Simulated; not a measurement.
# Energy ranking of ErInC structures

Method: DFT PBE, scalar-relativistic, plane waves, PAW, and for the lanthanide a 4f-in-core norm-conserving potential. Settings: cutoff 770 eV, Γ-centred meshes spaced at most about 0.3 Å⁻¹, and about 0.25 Å⁻¹ or finer for metals (2π included), Gaussian smearing. No spin polarisation.

Energies over the elements count from the elements' standard structures at the same level, with no fitted energy shifts.

All energies are static (0 K, no zero-point motion). The comparison covers the computed candidates alone. The reference form of C is held partly by dispersion forces, which this level lacks.

Invented guesses were relaxed alike, and ends that match in structure were merged. ΔE counts from the first row. Coordination counts C atoms around Er and In (those within 1.25 times the shortest such distance or 1.15 times the sum of covalent radii, 1.27 where that leaves under three; the shortest distance is added where it exceeds 1.18 times the sum of covalent radii). The ends were matched against large subsets of the Crystallography Open Database and the Materials Project, so a missing match doesn't prove that a structure is unreported.

```csv
#,reached from,type and space group,atoms,Å³/atom,coordination,ΔE (meV/atom),gap on mesh (eV),in databases
1,"TmCoC type (Pmmm), changed on relaxing",P4/mmm (No. 123),3,18.6,"Er 4, In 2",0,0.00,no match
2,LiNiN type (P-6m2),P-6m2 (No. 187),3,21.9,"Er 3, In 2",215,0.00,no match
3,BaCuGe type (P-6m2),P-6m2 (No. 187),3,18.0,"Er 6, In 3",558,0.00,no match
4,LaPbAu type (P6_3/mmc),P6_3/mmc (No. 194),6,18.3,"Er 6, In 3",613,0.00,no match
5,random cell,P-6m2 (No. 187),3,21.1,"Er 6 from 3.2 Å, In 6 from 3.2 Å",1720,0.00,no match
```

The lowest: Space group P4/mmm (No. 123), tetragonal, a = 3.491 Å, c = 4.576 Å. Er has 4 C at 2.47 Å, 8 In at 3.37 Å and 4 Er at 3.49 Å; around In lie 2 C at 2.29 Å, 8 Er at 3.37 Å and 4 In at 3.49 Å; C is surrounded by 2 In at 2.29 Å and 4 Er at 2.47 Å. Its energy over the elements is −0.01 eV/atom. The formation energy is too near zero to say whether this cell lies below the elements. An observed structure of this formula, if there is one, may be missing.

```cif
data_structure
_symmetry_space_group_name_H-M 'P4/mmm'
_symmetry_Int_Tables_number 123
_cell_length_a 3.4905
_cell_length_b 3.4905
_cell_length_c 4.5763
_cell_angle_alpha 90.000
_cell_angle_beta 90.000
_cell_angle_gamma 90.000
_cell_volume 55.76
loop_
_atom_site_label
_atom_site_type_symbol
_atom_site_symmetry_multiplicity
_atom_site_Wyckoff_symbol
_atom_site_fract_x
_atom_site_fract_y
_atom_site_fract_z
_atom_site_occupancy
Er1 Er 1 a 0.00000 0.00000 0.00000 1
In1 In 1 d 0.50000 0.50000 0.50000 1
C1 C 1 c 0.50000 0.50000 0.00000 1
```

The second: Space group P-6m2 (No. 187), hexagonal, a = 4.062 Å, c = 4.592 Å. Er is surrounded by 3 C at 2.34 Å, 6 In at 3.28 Å and 6 Er at 4.06 Å; around In lie 2 C at 2.30 Å and 6 Er at 3.28 Å; around C lie 2 In at 2.30 Å and 3 Er at 2.34 Å. Counting C atoms around Er and In, the first has Er 4, In 2 and the second has Er 3, In 2. Cells relaxed within their symmetry can be saddle points.

```cif
data_structure
_symmetry_space_group_name_H-M 'P 1'
_symmetry_Int_Tables_number 1
_cell_length_a 4.0615
_cell_length_b 4.0615
_cell_length_c 4.5918
_cell_angle_alpha 90.000
_cell_angle_beta 90.000
_cell_angle_gamma 120.000
_cell_volume 65.60
loop_
_atom_site_label
_atom_site_type_symbol
_atom_site_fract_x
_atom_site_fract_y
_atom_site_fract_z
_atom_site_occupancy
Er1 Er 0.00000 0.00000 0.50000 1
In1 In 0.66667 0.33333 0.00000 1
C1 C 0.66667 0.33333 0.50000 1
```

Some types were kept out of the candidates beforehand, so the set may lack a known form.

The lanthanide is trivalent by construction, without f bands, f moments or other valences. The reference runs of the other elements, and any phases without the lanthanide, used 420 eV, which shifts energies against them by under 10 meV/atom. The lanthanide's reference is the lowest of its hcp, dhcp and fcc cells.
